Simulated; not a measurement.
MnF₂:
```
CELL_PARAMETERS angstrom
      3.43200    -3.43200     0.00000
      3.43200     3.43200     0.00000
      0.00000     0.00000     3.27309
ATOMIC_POSITIONS crystal
  Mn 0.50000 0.50000 0.50000
  Mn 0.00000 0.00000 0.00000
  F  0.30309 0.30309 0.00000
  F  0.69691 0.69691 0.00000
  F  0.19691 0.80309 0.50000
  F  0.80309 0.19691 0.50000
```
The run started spin-polarised and ended antiferromagnetic, with the two Mn moments opposed.

Relaxed with PBEsol.

Problem. Which orbitals make up the states near the band edges at the PBEsol level (PAW)?

Solution. Top 1 eV of the valence band: Mn 3d 80 %, F 2p 17 %. Bottom 1 eV of the conduction band: Mn 3d 93 %. Projections are on Löwdin-orthogonalised atomic valence shells; empty p or d shells of many metals are not among them.

Problem. Tabulate the density of states.

Solution. States/eV per cell of 6 atoms, in 0.25 eV bins, energy from the valence-band maximum.

| E (eV) | total | F 2p | Mn 3d | Mn 4s |
|---|---|---|---|---|
| -7.88 | 0.00 | 0.00 | 0.00 | 0.00 |
| -7.63 | 0.41 | 0.33 | 0.03 | 0.04 |
| -7.38 | 1.79 | 1.46 | 0.15 | 0.15 |
| -7.13 | 5.51 | 4.65 | 0.36 | 0.43 |
| -6.88 | 4.68 | 4.02 | 0.31 | 0.29 |
| -6.63 | 6.44 | 5.52 | 0.71 | 0.13 |
| -6.38 | 6.60 | 5.68 | 0.72 | 0.13 |
| -6.13 | 9.39 | 7.75 | 1.47 | 0.11 |
| -5.88 | 8.56 | 7.53 | 0.83 | 0.10 |
| -5.63 | 12.25 | 11.16 | 0.88 | 0.08 |
| -5.38 | 9.28 | 8.67 | 0.48 | 0.03 |
| -5.13 | 4.95 | 4.58 | 0.31 | 0.02 |
| -4.88 | 6.37 | 5.96 | 0.35 | 0.02 |
| -4.63 | 10.36 | 9.93 | 0.38 | 0.01 |
| -4.38 | 7.96 | 7.81 | 0.11 | 0.00 |
| -4.13 | 1.46 | 1.45 | 0.01 | 0.00 |
| -3.88 | 0.00 | 0.00 | 0.00 | 0.00 |
| -3.63 | 0.00 | 0.00 | 0.00 | 0.00 |
| -3.38 | 0.00 | 0.00 | 0.00 | 0.00 |
| -3.13 | 0.00 | 0.00 | 0.00 | 0.00 |
| -2.88 | 0.00 | 0.00 | 0.00 | 0.00 |
| -2.63 | 0.00 | 0.00 | 0.00 | 0.00 |
| -2.38 | 0.00 | 0.00 | 0.00 | 0.00 |
| -2.13 | 0.00 | 0.00 | 0.00 | 0.00 |
| -1.88 | 0.00 | 0.00 | 0.00 | 0.00 |
| -1.63 | 5.42 | 0.34 | 5.03 | 0.04 |
| -1.38 | 17.55 | 1.39 | 16.10 | 0.02 |
| -1.13 | 1.03 | 0.14 | 0.88 | 0.00 |
| -0.88 | 0.00 | 0.00 | 0.00 | 0.00 |
| -0.63 | 2.20 | 0.27 | 1.85 | 0.01 |
| -0.38 | 4.64 | 0.71 | 3.77 | 0.03 |
| -0.13 | 9.15 | 1.80 | 7.16 | 0.02 |
| 0.12 | 0.01 | 0.00 | 0.01 | 0.00 |
| 0.37 | 0.00 | 0.00 | 0.00 | 0.00 |
| 0.62 | 0.00 | 0.00 | 0.00 | 0.00 |
| 0.87 | 0.00 | 0.00 | 0.00 | 0.00 |
| 1.12 | 0.00 | 0.00 | 0.00 | 0.00 |
| 1.37 | 0.00 | 0.00 | 0.00 | 0.00 |
| 1.62 | 0.00 | 0.00 | 0.00 | 0.00 |
| 1.87 | 0.00 | 0.00 | 0.00 | 0.00 |
| 2.12 | 0.03 | 0.00 | 0.00 | 0.02 |
| 2.37 | 0.95 | 0.03 | 0.75 | 0.13 |
| 2.62 | 4.62 | 0.14 | 4.24 | 0.16 |
| 2.87 | 18.72 | 0.66 | 17.60 | 0.25 |
| 3.12 | 0.64 | 0.04 | 0.34 | 0.21 |
| 3.37 | 2.04 | 0.10 | 1.18 | 0.58 |
| 3.62 | 5.03 | 0.30 | 4.14 | 0.37 |
| 3.87 | 6.71 | 0.63 | 5.73 | 0.17 |
| 4.12 | 2.92 | 0.32 | 2.30 | 0.22 |
| 4.37 | 0.70 | 0.08 | 0.26 | 0.30 |
| 4.62 | 0.63 | 0.08 | 0.15 | 0.33 |
| 4.87 | 0.60 | 0.07 | 0.10 | 0.35 |
| 5.12 | 0.73 | 0.09 | 0.08 | 0.45 |
| 5.37 | 0.80 | 0.09 | 0.06 | 0.50 |
| 5.62 | 0.89 | 0.10 | 0.06 | 0.55 |
| 5.87 | 0.98 | 0.10 | 0.04 | 0.59 |
| 6.12 | 1.14 | 0.11 | 0.04 | 0.65 |
| 6.37 | 1.16 | 0.10 | 0.03 | 0.65 |
| 6.62 | 1.17 | 0.09 | 0.02 | 0.60 |
| 6.87 | 1.21 | 0.09 | 0.02 | 0.55 |

Space group P4_2/mnm (rutile). Symmetry was held in the PBEsol relaxation, as lowered by the spin order; of distortions, only those at the zone centre were tested. The final state is antiferromagnetic, chosen from 5 collinear starts compared on coarse meshes (ties went to the first, and starts can fall back to one state), not a proven ground state. No Hubbard U is applied.

Potentials: the later of the program's two PAW sets.
